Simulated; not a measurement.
## RaPt in the CsCl-type structure

Level of theory: DFT, PBEsol, scalar-relativistic, no spin polarisation; plane waves to 600 eV with PAW datasets, 8×8×8 k-mesh, Gaussian smearing of 0.05 eV; PAW files: the program's generated set soft_2.

```
CELL_PARAMETERS angstrom
4.07441 0.00000 0.00000
0.00000 4.07441 0.00000
0.00000 0.00000 4.07441
ATOMIC_POSITIONS crystal
Ra 0.00000 0.00000 0.00000
Pt 0.50000 0.50000 0.50000
```

The cell came from substitution into a structure type; no database entry of this phase was matched, which doesn't show that none exists.

At this volume the pressure is -6.0 GPa, so the search was stopped short, and this level's equilibrium lies at a smaller volume.

The cell has space group Pm-3m (read at 0.01 Å). In it the stress is -6.03, -6.03, -6.03, 0.00, 0.00, 0.00 GPa and the largest force component 0.000 eV/Å. Each change below starts from this cell, without further relaxation. Stress is in GPa, positive in compression, in the order xx, yy, zz, yz, xz, xy; energies are counted from the cell above and are free energies with the smearing's entropy, which match forces and stress in a metal.

Q: What happens when atom 1 (Ra) is moved by 0.05 Å along z?

A: The energy changes by 0.6 meV per cell, and the force on it along the shift is -0.0234 eV/Å (−F/u = 0.47 eV/Å²). Stress: -6.01, -6.01, -6.01, 0.00, 0.00, 0.00.
| atom | Fx (eV/Å) | Fy | Fz |
| --- | --- | --- | --- |
| Ra1 | 0.000 | 0.000 | -0.023 |
| Pt2 | 0.000 | 0.000 | 0.023 |

Q: What stress follows from an engineering strain of -1 % in xz, atoms carried along?

A: -6.02, -6.02, -6.02, 0.00, 0.05, 0.00 GPa; the energy changes by 0.0 meV per cell. So small a shear stiffness is near an instability, and in a metal within what the mesh can shift.
The change of the stress over the strain gives a clamped-atom stiffness of about 4.8 GPa for this component.

Scalar-relativistic only: spin–orbit splittings of the heavy atoms' levels are missing.

Timing: 3 timed runs behind this (PBEsol single point; inputs of 2 atoms) took 6.4 to 7.7 s of wall time each, on 4 threads (processor not recorded). The program was a development build.
